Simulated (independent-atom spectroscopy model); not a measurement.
X-ray reflectivity of Pd / MgO

Simulated: specular X-ray reflectivity by Parratt recursion with Névot-Croce roughness and Henke factors; no beam divergence or background; θ is the grazing angle of incidence, not 2θ. Photon energy 10000 eV; layers from the top.

| layer | density (g/cm³) | thickness (nm) | roughness of its top (nm) |
| --- | --- | --- | --- |
| Pd | 10.63 | 6.84 | 0.91 |
| MgO | 3.58 | substrate | 0.33 |

```
θ (°)  log₁₀ R
  0.1    -0.02
 0.15    -0.03
  0.2    -0.04
 0.25    -0.12
  0.3    -0.24
 0.35    -0.40
  0.4    -0.63
 0.45    -0.96
  0.5    -1.39
 0.55    -1.98
  0.6    -2.99
 0.65    -3.59
  0.7    -2.79
 0.75    -2.59
  0.8    -2.58
 0.85    -2.68
  0.9    -2.87
 0.95    -3.15
    1    -3.53
 1.05    -4.00
  1.1    -4.27
 1.15    -4.12
  1.2    -3.97
 1.25    -3.91
  1.3    -3.93
 1.35    -4.02
  1.4    -4.15
 1.45    -4.32
  1.5    -4.48
 1.55    -4.62
  1.6    -4.70
 1.65    -4.75
  1.7    -4.79
 1.75    -4.83
  1.8    -4.89
 1.85    -4.96
  1.9    -5.05
 1.95    -5.14
    2    -5.22
 2.05    -5.30
```

The reflectivity stays below one half from 0.35° on. Away from its ends the grid shows 2 minima deeper than 0.02 in log₁₀ R, and log₁₀ R is -5.3 at 2.05°.
